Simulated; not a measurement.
The relaxed structure here is a generated cell of Si2Ni: the first start was made by placing the elements on the sites of a structure type, and the end was not matched to a known phase here, so it may be hypothetical. Known forms of Si2Ni include space group No. 225.

The end point of a relaxation of Si₂Ni. Level of theory: r2SCAN (plane waves to 500 eV, PAW, scalar-relativistic).

```xyz
6
Lattice="-2.7502 2.7502 2.4181 2.7502 -2.7502 2.4181 2.7502 2.7502 -2.4181" Properties=species:S:1:pos:R:3 pbc="T T T"
Si     3.6032     0.8530     0.0000
Si     0.8530     1.8972     0.0000
Si     1.8972     0.8530     2.4181
Si    -0.8530     1.8972     2.4181
Ni     0.0000     0.0000     3.6272
Ni     0.0000     0.0000     1.2091
```

### Question
Find the space group and the Wyckoff positions (tolerance 0.01 Å).

### Answer
Space group I4/mcm (No. 140); a = 5.500 Å, b = 5.500 Å, c = 4.836 Å, α = 90.00°, β = 90.00°, γ = 90.00°

```csv
atom,site,symmetry,x,y,z
Si,8h,m.2m,0.1551,0.3449,0.0000
Ni,4a,422,0.0000,0.0000,0.2500
```

### Question
Give the shortest distances between elements (the closest pairs, up to four, under 3.6 Å).

### Answer
Ni–Si 2.41 Å; Si–Si 2.41 Å; Ni–Ni 2.42 Å.

* **Volume per atom**: 12.19 Å³
* **Band gap**: no gap (metallic)
* **Density of states at the Fermi level**: about 0.26 states/eV/atom (0.05 eV Fermi–Dirac broadening, 13×13×13 k-mesh)
* **Magnetic moment**: zero (the starting moments vanished)

No spin polarisation in the result: the starting moments vanished. A magnetic state may lie lower.

The run could not lose the symmetry of its start, so the end can be a saddle point.
